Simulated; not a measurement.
TaGeO₃:
```cif
data_GeO3Ta
_chemical_formula_sum 'Ta1 Ge1 O3'
_space_group_name_H-M_alt 'P 1'
_space_group_IT_number 1
_cell_length_a 4.07601
_cell_length_b 4.07601
_cell_length_c 3.93416
_cell_angle_alpha 90.000
_cell_angle_beta 90.000
_cell_angle_gamma 90.000
loop_
_space_group_symop_operation_xyz
  'x, y, z'
loop_
_atom_site_label
_atom_site_type_symbol
_atom_site_fract_x
_atom_site_fract_y
_atom_site_fract_z
_atom_site_occupancy
Ta1 Ta 0.50000 0.50000 0.52194 1
Ge1 Ge 0.00000 0.00000 0.20352 1
O1 O 0.00000 0.50000 0.47895 1
O2 O 0.50000 0.00000 0.47895 1
O3 O 0.50000 0.50000 0.00683 1
```

Relaxed with r²SCAN.

Problem. Tabulate the valence density and the electron localisation function along the shortest Ge–O contact (2.31 Å), r²SCAN in a plane-wave PAW code.

Solution. 

| distance from Ge (Å) | density (e/Å³) | ELF |
|---|---|---|
| 0.23 | 29.17 | 0.39 |
| 0.35 | 15.58 | 0.24 |
| 0.46 | 6.76 | 0.26 |
| 0.58 | 2.63 | 0.33 |
| 0.69 | 1.11 | 0.38 |
| 0.81 | 0.62 | 0.38 |
| 0.92 | 0.44 | 0.32 |
| 1.04 | 0.36 | 0.27 |
| 1.15 | 0.35 | 0.28 |
| 1.27 | 0.39 | 0.36 |
| 1.38 | 0.52 | 0.53 |
| 1.50 | 0.78 | 0.69 |
| 1.62 | 1.25 | 0.78 |
| 1.73 | 2.08 | 0.80 |
| 1.85 | 3.40 | 0.76 |
| 1.96 | 5.10 | 0.65 |
| 2.08 | 6.83 | 0.48 |

The density is the valence pseudo-density with augmentation charge, so density and ELF within about 1 Å of a nucleus are not all-electron values.

Space group P4mm. The start of the workflow was typed in or built on a structure type; neither database checked (COD, Materials Project) lists it. Its standing as an ambient phase is unchecked. The r²SCAN relaxation kept the symmetry of its start; its stability against distortions is not shown here. No spin polarisation was allowed. Spin–orbit coupling is left out wherever it is not named.

Potentials: the earlier of the program's two PAW sets. The files were generated under PBE; for other functionals the program regenerates the frozen cores, and for LDA and PBEsol the local potential too.
